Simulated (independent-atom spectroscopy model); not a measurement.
**Sr₄Al₆SO₁₆: X-ray fluorescence**

Material: Sr₄Al₆SO₁₆, density 3.179 g/cm³ (from a DFT-relaxed cell). Calculated with the Sherman equation for a thick sample under monochromatic light: primary fluorescence only, ideal detector. Only a fixed set of main lines is modelled (Kα, Kβ; from Sc Lℓ, Lη, Lα, Lβ1-4,6,15, Lγ1-3; from Gd Mα and Mβ, which are rough), and Siegbahn partners within 80 eV are merged at their weighted mean. Lines under 1 keV or 0.3 % are left out.

Conditions: 59.54 keV photons, incidence 45°, take-off 45° from the surface.

```csv
energy (keV),assignment,relative intensity,depth (μm)
14.142,"Sr Kα1,2",100.0,140
15.832,"Sr Kβ1,3",20.8,190
16.085,Sr Kβ2,2.8,200
```

The depth is the 1/e sampling depth of each line in this geometry.

No peak is listed for Al, S, O: its lines are not excited, lie outside the range or fall under the cut.
